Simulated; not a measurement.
A run. Input:

Input:
```yaml
crystal:
  lattice:
    - [2.9129114746, 0.0, 0.0]
    - [0.0, 2.9129114746, 0.0]
    - [0.0, 0.0, 4.8119298304]
  atoms:
    - { symbol: Ta, position: [0.0, 0.0, 0.0] }
    - { symbol: Zr, position: [0.5, 0.5, 0.5] }
kpoints:
  mp_grid: { grid: [14, 14, 9] }
hamiltonian:
  xc: r2scan
  pseudopotentials: { paw: { folder: ./paw }, kind: paw }
scf:
  occupations: { method: gaussian, width: 0.1 }
relax:
  f_tol: 0.002
  max_steps: 60
  cell: { stress_tol: 0.008 }
output: { eigenvalues: true }
```

Output (shortened):

```
Pseudopotential: Ta, paw, valence charge 13
Pseudopotential: Zr, paw, valence charge 12
Functional definition: r2SCAN
Crystal: 2 atoms, lattice volume = 40.829 Å³
Basis set: ecut = 500 eV, 1033 PW (Γ), exchange–correlation on 96×96×144 points (64 copies of the dense FFT grid, shifted against one another)
Bands: 17, of which v1, the nominal top of the filled ones, is band 13 counted from 1 (12 counted from 0)
Symmetry: 16 space group operations
Space group: P4/mmm (ITA 123), of the structure as read, at distance tolerance 3.4e-5 Å
k-points: 180 of 1764
SCF 1 converged in 8 iterations: F = -14139.777742 eV  dr2 = 6.30e-8
relax step   1: F+E_penalty+E_count = -14139.77774233 eV  Δ(F+E_penalty+E_count) = +0.000e0 eV  max|allowed force component| = 0.0 eV/Å  Δτ_max = 0.0000 Å  P = +0.415 GPa  Ω = 40.829 Å³  (8 SCF iters, dr2 threshold 1.00e-7 eV, accepted)
Crystal: 2 atoms, lattice volume = 41.180 Å³
Basis set: ecut = 500 eV, 1057 PW (Γ), exchange–correlation on 96×96×144 points (64 copies of the dense FFT grid, shifted against one another)
SCF 2 converged in 6 iterations: F = -14139.777708 eV  dr2 = 9.92e-9
relax step   2: F+E_penalty+E_count = -14139.77770778 eV  Δ(F+E_penalty+E_count) = +3.455e-5 eV  max|allowed force component| = 0.0 eV/Å  Δτ_max = 0.0000 Å  P = -0.675 GPa  Ω = 41.180 Å³  energy of the carried Pulay correction = -1.591e-4 eV  (6 SCF iters, …
Crystal: 2 atoms, lattice volume = 41.011 Å³
SCF 3 converged in 5 iterations: F = -14139.778235 eV  dr2 = 9.56e-9
relax step   3: F+E_penalty+E_count = -14139.77823495 eV  Δ(F+E_penalty+E_count) = -5.272e-4 eV  max|allowed force component| = 0.0 eV/Å  Δτ_max = 0.0000 Å  P = -0.118 GPa  Ω = 41.011 Å³  energy of the carried Pulay correction = -8.146e-5 eV  (5 SCF iters, …
Crystal: 2 atoms, lattice volume = 40.978 Å³
SCF 4 converged in 5 iterations: F = -14139.778351 eV  dr2 = 1.01e-8
relax step   4: F+E_penalty+E_count = -14139.77835121 eV  Δ(F+E_penalty+E_count) = -1.163e-4 eV  max|allowed force component| = 0.0 eV/Å  Δτ_max = 0.0000 Å  P = +0.013 GPa  Ω = 40.978 Å³  energy of the carried Pulay correction = -6.579e-5 eV  (5 SCF iters, …
Crystal: 2 atoms, lattice volume = 40.989 Å³
SCF 5 converged in 5 iterations: F = -14139.778382 eV  dr2 = 1.18e-8
relax step   5: F+E_penalty+E_count = -14139.77838237 eV  Δ(F+E_penalty+E_count) = -3.116e-5 eV  max|allowed force component| = 0.0 eV/Å  Δτ_max = 0.0000 Å  P =  0.000 GPa  Ω = 40.989 Å³  energy of the carried Pulay correction = -7.010e-5 eV  (5 SCF iters, …
Crystal: 2 atoms, lattice volume = 40.990 Å³
SCF 6 converged in 5 iterations: F = -14139.778382 eV  dr2 = 7.27e-11
relax step   6: F+E_penalty+E_count = -14139.77838245 eV  Δ(F+E_penalty+E_count) = -8.111e-8 eV  max|allowed force component| = 0.0 eV/Å  Δτ_max = 0.0000 Å  P =  0.000 GPa  Ω = 40.990 Å³  energy of the carried Pulay correction = -7.030e-5 eV  (5 SCF iters, …
Crystal: 2 atoms, lattice volume = 40.990 Å³
SCF 7 converged in 7 iterations: F = -14139.778460 eV  dr2 = 2.28e-13
relax step   7: F+E_penalty+E_count = -14139.77846019 eV  Δ(F+E_penalty+E_count) = -7.774e-5 eV  max|allowed force component| = 0.0 eV/Å  Δτ_max = 0.0000 Å  P = +0.001 GPa  Ω = 40.990 Å³  stress off target by 2.70e-3 GPa  SCF on the basis re-selected at this …
SCF converged after 7 iterations
Free energy (F): -14139.778460 eV
Harris-Foulkes:  -14139.778460 eV  (|F-HF|=0.00e0)
Internal energy: -14139.764867 eV  (E = F + TS)
E sigma→0 (E₀):  -14139.771664 eV
Entropy (-TS):   -0.013593 eV (-6.797 meV/atom)
Fermi energy:    16.000449 eV
--- Per-component energies (eV) ---
  E_band       = -231.950714
  E_kinetic    = 709.250163
  E_local      = -1171.583302  (includes V_loc(G=0)·N_el)
  E_nonlocal   = 64.662844
  E_hartree    = 400.909055
  E_xc         = -453.239104
  E_vxc        = -460.621912  (∫ρ·V_xc dr)
  E_paw        = -11314.178285  (= ΣΔE_a)
  E_vpaw       = -200.429948  (= ΣTr[D̂ρ^β])
  E_aug_tail   = 0.000045  (compensation charges beyond the density's cutoff)
  E_vtau       = 24.953284  (kinetic-family band-sum trace: ∫τ·v_τ [+ j·A + Jᵃ·Aᵃ] dr)
  E_ewald      = -2374.665004
  E_core_change = -0.921280  (= ΣΔE_core)
  E_smearing   = -0.013593  (= −TS)
  E_closure    = 0.000000  (closes the sum)
  Σ components = -14139.778460   (vs F -14139.778460, Δ=0.00e0)
--- Forces (eV/Å), atoms counted from 1 ---
  atom   1  Ta     0.00000000     0.00000000     0.00000000
  atom   2  Zr     0.00000000     0.00000000     0.00000000
  max |Σ_I F_I| component: 0.0 eV/Å
--- Stress (GPa, compression-positive) ---
        0.002697       0.000000       0.000000
        0.000000       0.002697       0.000000
        0.000000       0.000000      -0.002665
  P = ⅓ Tr σ = 0.0009 GPa (0.009 kbar)
--- Band table (eV; the first three rows and the last of 180) ---
  k-point 0: bands = ["-53.3374", "-34.1169", "-19.2141", "-18.8290", "-18.8290", "-11.3874", "-10.8983", "-10.8983", "8.8218", "12.2903", "13.3323", "15.8617", "17.6277", "17.7058", "17.7058", "18.3971", "21.0469"]
  k-point 1: bands = ["-53.3374", "-34.1170", "-19.2118", "-18.8288", "-18.8288", "-11.3947", "-10.8986", "-10.8986", "8.9464", "12.3130", "13.3853", "15.7631", "17.3384", "17.7942", "17.7942", "18.2165", "21.0747"]
  k-point 2: bands = ["-53.3374", "-34.1174", "-19.2060", "-18.8286", "-18.8286", "-11.4132", "-10.8997", "-10.8997", "9.3022", "12.3374", "13.5396", "15.4973", "16.6986", "17.7391", "18.0556", "18.0556", "21.1528"]
  k-point 179: bands = ["-53.2549", "-33.8394", "-19.4285", "-19.4285", "-19.0442", "-11.9012", "-11.9012", "-11.1293", "13.1939", "13.2157", "14.9433", "14.9433", "15.8555", "15.8555", "17.6441", "19.0047", "23.1645"]
--- Relaxed structure (6 steps of the walk, 6 accepted, 1 SCFs on fresh bases) ---
  F+E_penalty+E_count = -14139.77846019 eV   max|allowed force component| = 0.0 eV/Å   (the final SCF, on the basis selected at the relaxed cell)
  cell:  # Å, volume = 40.9900 Å³
    - [2.927559002439361, 0.0, 0.0]
    - [0.0, 2.927559002439361, 0.0]
    - [0.0, 0.0, 4.782632427998243]
  atoms:
    - { symbol: Ta, position: [0.0, 0.0, 0.0] }
    - { symbol: Zr, position: [0.49999999999999994, 0.49999999999999994, 0.5] }
```

Cost: about 80 core-seconds (a rough figure) on shared cores.

The start of the workflow was typed in or built on a structure type; neither database checked (COD, Materials Project) lists it. Its standing as an ambient phase is unchecked. Symmetry was held in the r²SCAN relaxation; its stability against distortions is not shown here. The run is not spin-polarised. Its formation energy is positive at this level, so the cell may be metastable or incomplete. Scalar-relativistic: spin–orbit coupling is off unless named, which matters more the heavier the elements.

Potentials: the earlier of the program's two PAW sets. The files were generated under PBE; for other functionals the program regenerates the frozen cores, and for LDA and PBEsol the local potential too.

The program is a plane-wave DFT code.
